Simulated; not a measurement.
Relaxed bulk AcP, space group Fm-3m (No. 225):

```
CELL_PARAMETERS angstrom
0.00000 3.14775 3.14775
3.14775 0.00000 3.14775
3.14775 3.14775 0.00000
ATOMIC_POSITIONS crystal
Ac 0.50000 0.50000 0.50000
P 0.00000 0.00000 0.00000
```

Miller indices refer to the conventional cell of Fm-3m (No. 225), a = 6.295 Å, b = 6.295 Å, c = 6.295 Å, α = 90.00°, β = 90.00°, γ = 90.00°. The bulk's gap is 0.08 eV.

The (100) slab of 4 planes, 9.4 Å thick with 15 Å of vacuum as cut; outer planes AcP (top) and AcP (bottom).

Theory: DFT PBE, scalar-relativistic, plane waves, PAW. Settings: cutoff 600 eV, Γ-centred mesh 8×8×1 on the computed 8-atom cell, Gaussian smearing of 0.05 eV; no spin polarisation. The cell repeats along c with a dipole correction in the vacuum.

Results for the relaxed slab:

| Quantity | Value |
| --- | --- |
| Surface energy (mean of both faces) | 0.56 J/m² |
| Gap of the slab on the mesh | 0.06 eV |
| Bulk valence band top under the vacuum level | 3.64 eV |
| Bulk conduction band bottom under the vacuum level | 3.56 eV |

Relaxation lowers the energy by 0.017 J/m² a face; the largest move is 0.088 Å.

```tsv
plane (bottom to top)	atoms	spacing to next, bulk (Å)	relaxed (Å)	change (%)	rumpling (Å)
1	AcP	3.148	3.060	-2.8	0.015
2	AcP	3.148	3.163	+0.5	0.013
3	AcP	3.148	3.060	-2.8	0.013
4	AcP				0.015
```

Slabs this thin can still miss converged surface energies by a few hundredths of a J/m² and work functions by about a tenth of an eV.

Spin-orbit coupling is left out, which matters for the bands of heavy elements. Empty f levels come out too low without a Hubbard U and can form the conduction band's edge or flat bands above it. The rocksalt structure is a prototype's; whether AcP takes it wasn't checked. Gaps are read on the k points sampled, so a band crossing between them can be missed.

Worked out: the slab's 8 atoms lie 1.376 eV above the same atoms in the bulk. Shared over two faces of 19.82 Å² this is 34.7 meV/Å², and 1 eV/Å² is 16.02 J/m², which gives 0.56 J/m². The cut crosses 2 bonds a cell (neighbours within 10 % of the shortest distances), so each costs 0.69 eV on this count.

Wall-clock times, where recorded: PBE single point (3 runs, 2 to 8 atoms), 2.2 to 34 s each; PBE relaxation (8 atoms), 3.3 min. They ran on 2 threads of Intel Xeon Platinum 8375C (Ice Lake). Launch command: `dft run input.yaml --threads 2 --pin off --max-ram 4096MiB --backend cpu --events-out ev --progress --plain --runs-dir out`. Each time covers all that its run computed. The hosts were shared, and the program was a development build.
